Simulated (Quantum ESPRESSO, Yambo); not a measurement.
Quasiparticle gap of Ga3AlN4

```cif
data_AlGa3N4
_chemical_formula_sum 'N4 Al1 Ga3'
_space_group_name_H-M_alt 'Pm'
_space_group_IT_number 6
_space_group_name_Hall 'P -2y'
_cell_length_a 5.14316
_cell_length_b 3.16570
_cell_length_c 5.47962
_cell_angle_alpha 90.000
_cell_angle_beta 90.044
_cell_angle_gamma 90.000
loop_
_atom_site_label
_atom_site_type_symbol
_atom_site_symmetry_multiplicity
_atom_site_Wyckoff_symbol
_atom_site_fract_x
_atom_site_fract_y
_atom_site_fract_z
_atom_site_occupancy
N1 N 1 b 0.11961 0.50000 0.34018 1
N2 N 1 a 0.11760 0.00000 0.82629 1
N3 N 1 a 0.62029 0.00000 0.16615 1
N4 N 1 b 0.63130 0.50000 0.66732 1
Al1 Al 1 b 0.00066 0.50000 0.66742 1
Ga1 Ga 1 b 0.49910 0.50000 0.33504 1
Ga2 Ga 1 a 0.49905 0.00000 0.83141 1
Ga3 Ga 1 a 0.99979 0.00000 0.16618 1
```

Cell and atoms were relaxed with PBEsol from Materials Project entry mp-1228943, within its symmetry.

Starting point: PBE (stringent potentials; Quantum ESPRESSO, PseudoDojo norm-conserving, 114 Ry, no spin-orbit coupling). G0W0 in Yambo: 2×4×2 Γ-centred k mesh, bands 13 to 316 and a 12 Ry block in the screening, 316 bands in G with the Bruneval-Gonze terminator, plasmon pole fitted at 27.2 eV.

```yaml
PBE gap along the band path: 2.45 eV
PBE gap between the mesh's edge points (Γ → Γ): 2.45 eV
G0W0 gap between the same points: 3.50 eV
```

```json
[
 {"k point": "Γ", "band": "VB", "E PBE (eV)": "0.00", "E QP (eV)": "-0.57", "shift (eV)": "-0.57", "Z": "0.79"},
 {"k point": "Γ", "band": "CB", "E PBE (eV)": "2.45", "E QP (eV)": "2.94", "shift (eV)": "0.49", "Z": "0.82"},
 {"k point": "(0, -0.5, -0.5)", "band": "VB", "E PBE (eV)": "-0.85", "E QP (eV)": "-1.53", "shift (eV)": "-0.68", "Z": "0.79"},
 {"k point": "(0, -0.5, -0.5)", "band": "CB", "E PBE (eV)": "4.99", "E QP (eV)": "5.45", "shift (eV)": "0.46", "Z": "0.84"},
 {"k point": "(-0.5, 0, -0.5)", "band": "VB", "E PBE (eV)": "-1.08", "E QP (eV)": "-1.82", "shift (eV)": "-0.73", "Z": "0.79"},
 {"k point": "(-0.5, 0, -0.5)", "band": "CB", "E PBE (eV)": "5.43", "E QP (eV)": "6.05", "shift (eV)": "0.62", "Z": "0.82"},
 {"k point": "(-0.5, -0.5, 0)", "band": "VB", "E PBE (eV)": "-1.40", "E QP (eV)": "-2.10", "shift (eV)": "-0.70", "Z": "0.79"},
 {"k point": "(-0.5, -0.5, 0)", "band": "CB", "E PBE (eV)": "5.83", "E QP (eV)": "6.45", "shift (eV)": "0.61", "Z": "0.82"}
]
```

Energies count from the PBE valence-band maximum.

Nearest settings tried, and what they do to the gap: 179 bands in G: +13 meV; 179 bands in W, 179 bands in G: +20 meV; 7 Ry block (191 vectors against 459): -114 meV. Not varied: mesh. So the settings aren't converged at that level.

Spin-orbit splittings are left out.

The structure is a Materials Project entry; no match was found in the copy of COD used, and its stability was not checked.
